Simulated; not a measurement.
Mo2CO2:
```
CELL_PARAMETERS angstrom
      2.91055     0.00000     0.00000
     -1.45528     2.52061     0.00000
      0.00000     0.00000    37.00000
ATOMIC_POSITIONS crystal
  O  0.33333 0.66667 0.43092
  Mo 0.66667 0.33333 0.46283
  C  0.00000 0.00000 0.50049
  Mo 0.33333 0.66667 0.53635
  O  0.00000 0.00000 0.56908
```
The layer is periodic in x and y and isolated along z.

Relaxed with PBE.

Task: All from PBE in a plane-wave PAW code, unless another level is named. Give the highest zone-centre frequency.

Result: 724 cm⁻¹.

Task: What about the dynamical stability at Γ?

Result: no clearly imaginary mode.

Space group P3m1 (M2XT2 MXene (mixed sites)-type). The layer was typed in or built on a layer type; whether it exists free-standing was not checked. The PBE relaxation kept the symmetry of its start. The run is not spin-polarised. No Hubbard U is applied. As this level gives no gap, phonon frequencies hold no LO–TO term and depend on the k-mesh and smearing (Fermi–Dirac, 0.1 eV here).

Potentials: the later of the program's two PAW sets.
